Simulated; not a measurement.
**Question.** Name crystals whose computed values (DFT-PBEsol with PAW potentials) fall in these windows: highest Γ mode, no LO–TO term (cm⁻¹) 600 to 700; B₀ by P(V) fit (GPa) 160 to 220.

**Answer.** 

| crystal | highest Γ mode, no LO–TO term (cm⁻¹) | B₀ by P(V) fit (GPa) |
|---|---|---|
| Ti2N, anti-anatase | 651 | 190 |
| Ti2N, anti-rutile | 655 | 218 |
| Ti3SiC2, P6_3/mmc (Ti on 4f, Ti on 2a, Si on 2b, C on 4f) | 685 | 196 |
Others may fit too.

Standing as an ambient phase not checked: Ti2N, anti-anatase; Ti2N, anti-rutile. All cells were relaxed under the symmetry of their starts (and spin orders); stability against distortions was not tested throughout. Rows with no word on spin ran without spin polarisation.

Potentials: the later of the program's two PAW sets.
